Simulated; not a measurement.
Given:

VO2:
```
VO2
1.0
   -4.17161     4.17161     1.88242
    4.17161    -4.17161     1.88242
    4.17161     4.17161    -1.88242
V O
4 8
Cartesian
  0.00000   5.87006   0.00000
  0.00000   2.47315   0.00000
  2.47315   0.00000   0.00000
  5.87006   0.00000   0.00000
  0.00000   2.89048   1.88242
  4.17161   1.28113   0.00000
  1.28113   4.17161   0.00000
  2.89048   0.00000   1.88242
  2.85774  -2.85774   1.88242
 -2.85774   2.85774   1.88242
  2.85774   2.85774   1.88242
  1.31387   1.31387   0.00000
```
The run is spin-polarised.

This is the PBEsol-relaxed structure.

Task: All from DFT-PBEsol with PAW potentials, unless another level is named. Give the magnetic order.

Result: ferromagnetic.

Space group I4/mmm. The workflow started from a Materials Project entry (that database holds measured and hypothetical structures alike); the Crystallography Open Database copy checked does not list it. COD files the formula under space group No. 10, 12, 14, 136, so this cell is another polymorph or a model. Its standing as an ambient phase is unchecked. Symmetry was held in the PBEsol relaxation; its stability against distortions is not shown here. Spin order of the final state: ferromagnetic, chosen from 3 collinear starts compared on coarse meshes (ties went to the first, and starts can fall back to one state), not a proven ground state. No Hubbard U is applied.

Potentials: the earlier of the program's two PAW sets. The files were generated under PBE; for other functionals the program regenerates the frozen cores, and for LDA and PBEsol the local potential too.
